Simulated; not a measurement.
A starting guess for Co5Ge7:

```xyz
12
Lattice="-3.9347 3.9347 2.9842 3.9347 -3.9347 2.9842 3.9347 3.9347 -2.9842" Properties=species:S:1:pos:R:3 pbc="T T T"
Ge     1.6903    -1.6903     2.9304
Ge     2.2444     2.2444    -0.0538
Ge    -1.6903     1.6903     2.9304
Ge     1.6903     1.6903     2.9304
Ge     3.9347     0.0000     0.4955
Ge     0.0000     3.9347     0.4955
Ge     0.0000     0.0000     0.5813
Co     2.0080     3.9347     1.9241
Co     3.9347    -2.0080     1.9241
Co    -2.0080     3.9347     1.9241
Co     3.9347     2.0080     1.9241
Co     0.0000     0.0000     2.9669
```
Starting moments (μB, in the order of the atoms Ge Ge Ge Ge Ge Ge Ge Co Co Co Co Co): 0.0 0.0 0.0 0.0 0.0 0.0 0.0 3.0 3.0 3.0 3.0 3.0.

Q: What pressure and largest force component does PBE in a plane-wave PAW code find here?

A: -10.2 GPa and 0.29 eV/Å.

Q: Cell and atoms are relaxed under the start's symmetry. What changes?

A: The volume shrinks by 8.4 % and the energy changes by -47 meV/atom; space group I4mm. Structure at the end of this first relaxation, on a coarse k-mesh:
```xyz
12
Lattice="-3.8182 3.8182 2.9036 3.8182 -3.8182 2.9036 3.8182 3.8182 -2.9036" Properties=species:S:1:pos:R:3 pbc="T T T"
Ge     1.6400    -1.6400     2.8662
Ge     2.1782     2.1782    -0.0374
Ge    -1.6400     1.6400     2.8662
Ge     1.6400     1.6400     2.8662
Ge     3.8182     0.0000     0.4630
Ge     0.0000     3.8182     0.4630
Ge     0.0000     0.0000     0.5856
Co     1.9725     3.8182     1.8626
Co     3.8182    -1.9725     1.8626
Co    -1.9725     3.8182     1.8626
Co     3.8182     1.9725     1.8626
Co     0.0000     0.0000     2.8831
```

The start of the workflow was typed in or built on a structure type; neither database checked (COD, Materials Project) lists it. Whether it is the stable phase at ambient conditions was not checked. Symmetry was held in the PBE relaxation; its stability against distortions is not shown here. The workflow began spin-polarised and lost its moments.

Potentials: the earlier of the program's two PAW sets.
